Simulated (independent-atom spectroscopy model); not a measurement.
Simulated microprobe data: single-scattering Monte Carlo (8000 tracks, Dirac elastic cross sections, Joy-Luo stopping), k-ratios against notional pure-element standards, absorption on the way out, no fluorescence or Coster-Kronig feeding. H to Be give no line.

Question: At 20 keV and take-off angle 40° a compound of density 7.174 g/cm³ gives the k-ratios Gd Lα 0.869, Si Kα 0.0411. It holds only these elements. What is its simplest formula?

Answer: The composition follows by iterating the matrix correction: Gd₅Si₃, with mass fractions Gd 90.3 %, Si 9.7 %. The matrix corrections, mass fraction over k-ratio, are Gd 1.04, Si 2.36; the escaping fractions of the generated X-rays are Gd 0.93, Si 0.29.

Run: 0.99 s of CPU time on 1 thread of Intel(R) Xeon(R) Processor @ 2.60GHz (shared host), peak memory 0.87 GiB. The time includes the standards where they had not yet been cached.
